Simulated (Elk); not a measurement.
# RbAu with the speed of light scaled

```
CELL_PARAMETERS angstrom
4.09800 0.00000 0.00000
0.00000 4.09800 0.00000
0.00000 0.00000 4.09800
ATOMIC_POSITIONS crystal
Rb 0.50000 0.50000 0.50000
Au 0.00000 0.00000 0.00000
```

The cell is entry 1517938 of the Crystallography Open Database, unrelaxed.

Computed with Elk 11.2.3 (with local patches); functional LDA, scalar-relativistic. Settings: a Γ-centred 8×8×8 k mesh, Fermi–Dirac smearing of 0.054 eV, R·Kmax = 7.5, lmax = 8, sphere radii Rb 2.86, Au 3.08 bohr, no spin polarisation. Methods: all-electron APW+lo with Dirac cores.

Spin–orbit coupling is left out of the bands (the Dirac cores keep it), which matters for the heavy atoms. Elk's basis wasn't converged run by run; on seven test crystals its gaps without spin–orbit coupling lay within 0.04 eV of a second all-electron code.

The speed of light is multiplied by the factor in the first column at a fixed cell: 100 is the non-relativistic limit, and factors under 1 make relativity stronger than in nature. Core levels are depths below the Fermi level (valence top where gapped); d and s states are counted within 12 eV under the Fermi level.

```
c/c0  gap (eV)  Au 5s (eV)  Au 4p splitting (eV)  centre of filled d (eV)  filled s in the sphere (e)  sphere electrons − Z, Au
   1      0.15       104.2                 97.31                    -2.64                        1.18                    -0.415
1.15      0.00        97.4                 68.57                    -3.08                        1.08                    -0.458
   5      0.00        81.6                  3.02                    -4.39                        0.84                    -0.571
 100      0.00        80.9                  0.01                    -4.44                           ?                    -0.576
```

Q: What belongs in the row "100", column "filled s in the sphere (e)"?

A: 0.83.

Q: One more run gave gap (eV) = 1.51, Au 5s (eV) = 116.1, Au 4p splitting (eV) = 152.15, centre of filled d (eV) = -1.47, filled s in the sphere (e) = 1.33, sphere electrons − Z, Au = -0.344. By which factor was the speed of light scaled?

A: 0.85. 

Q: How does the Au 4p splitting scale with c?

A: From c/c0 = 1 to 5 it falls from 97.31 to 3.02 eV, a power of c^-2.16. First-order theory gives c^−2; the excess comes from higher orders in (Z/c)², which pull the p1/2 state in.

Run times: 5 timed runs behind this (inputs of 2 atoms) took 22 to 23 s of wall time each (median 23 s), on one thread of Arm Neoverse V2. Launch command: `OMP_NUM_THREADS=1 elk`. The hosts were shared, so the times are rough.
